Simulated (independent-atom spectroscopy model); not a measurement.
X-ray reflectivity of GaN / Pt / Si

Simulated: specular X-ray reflectivity by Parratt recursion with Névot-Croce roughness and Henke factors; no beam divergence or background; θ is the grazing angle of incidence, not 2θ. Photon energy 6930.3 eV; layers from the top.

| layer | density (g/cm³) | thickness (nm) | roughness of its top (nm) |
| --- | --- | --- | --- |
| GaN | 5.37 | 10.6 | 0.22 |
| Pt | 19.12 | 5.88 | 0.35 |
| Si | 2.33 | substrate | 0.65 |

| θ (°) | log₁₀ R |
| --- | --- |
| 0.1 | -0.01 |
| 0.15 | -0.01 |
| 0.2 | -0.02 |
| 0.25 | -0.02 |
| 0.3 | -0.03 |
| 0.35 | -0.05 |
| 0.4 | -0.09 |
| 0.45 | -0.19 |
| 0.5 | -0.39 |
| 0.55 | -0.41 |
| 0.6 | -0.38 |
| 0.65 | -0.43 |
| 0.7 | -0.58 |
| 0.75 | -0.85 |
| 0.8 | -1.18 |
| 0.85 | -1.40 |
| 0.9 | -1.52 |
| 0.95 | -1.70 |
| 1 | -2.05 |
| 1.05 | -2.56 |
| 1.1 | -2.67 |
| 1.15 | -2.47 |
| 1.2 | -2.45 |
| 1.25 | -2.61 |
| 1.3 | -2.76 |
| 1.35 | -2.63 |
| 1.4 | -2.44 |
| 1.45 | -2.36 |
| 1.5 | -2.41 |
| 1.55 | -2.58 |
| 1.6 | -2.91 |
| 1.65 | -3.42 |
| 1.7 | -4.06 |
| 1.75 | -4.08 |
| 1.8 | -3.93 |
| 1.85 | -3.90 |
| 1.9 | -3.78 |
| 1.95 | -3.57 |
| 2 | -3.43 |
| 2.05 | -3.41 |
| 2.1 | -3.53 |
| 2.15 | -3.78 |
| 2.2 | -4.15 |
| 2.25 | -4.20 |
| 2.3 | -3.93 |
| 2.35 | -3.76 |
| 2.4 | -3.72 |
| 2.45 | -3.80 |
| 2.5 | -3.99 |
| 2.55 | -4.28 |

The reflectivity stays below one half from 0.5° on. Away from its ends the grid shows 5 minima deeper than 0.02 in log₁₀ R, and log₁₀ R is -4.3 at 2.55°.
